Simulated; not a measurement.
**Two-dimensional As, first-principles data**

As:
```
As
1.0
    3.67783     0.00000     0.00000
    0.00000     4.77506     0.00000
    0.00000     0.00000    31.00000
As
4
Direct
  0.00000   0.92788   0.53860
  0.50000   0.42788   0.46140
  0.50000   0.57212   0.53860
  0.00000   0.07212   0.46140
```
Free-standing layer in the xy plane with vacuum along z and no interaction between images.

Method: plane-wave PAW PBE. Lattice and atoms are relaxed at this level; other levels are named.

Structure:

- In-plane lattice = a = 3.678 Å, b = 4.775 Å
- Distance between the outermost nuclei = 2.39 Å

Electronic structure:

* **Band gap**: 0.84 eV (indirect)
* **Valence-band maximum**: on the Y–Γ line, 26 % of the way from Y
* **Conduction-band minimum**: at Γ
* **Ionisation potential (Kohn–Sham)**: 4.65 eV
* **Electron affinity (Kohn–Sham)**: 3.81 eV
* **Electron effective mass, in the valley at Γ**: 1.2 along x, 0.22 along y (mₑ)
* **Hole effective mass, in the valley on the Y–Γ line, 26 % of the way from Y**: 0.39 along x, 0.099 along y (mₑ)
* **Electron effective mass with spin–orbit coupling, in the valley at Γ**: 1.2 along x, 0.22 along y (mₑ)
* **Hole effective mass with spin–orbit coupling, in the valley on the Y–Γ line, 27 % of the way from Y**: 0.35 along x, 0.100 along y (mₑ)
* **Gap with spin–orbit coupling**: 0.82 eV

Space group Pmna (puckered, black-phosphorus type; centrosymmetric, so not polar). The layer was typed in or built on a layer type; whether it exists free-standing was not checked. The cell was relaxed with PBE under the symmetry of its start; whether a distortion lowers the energy is not shown. Spin–orbit coupling is left out wherever it is not named.

Potentials: the later of the program's two PAW sets.
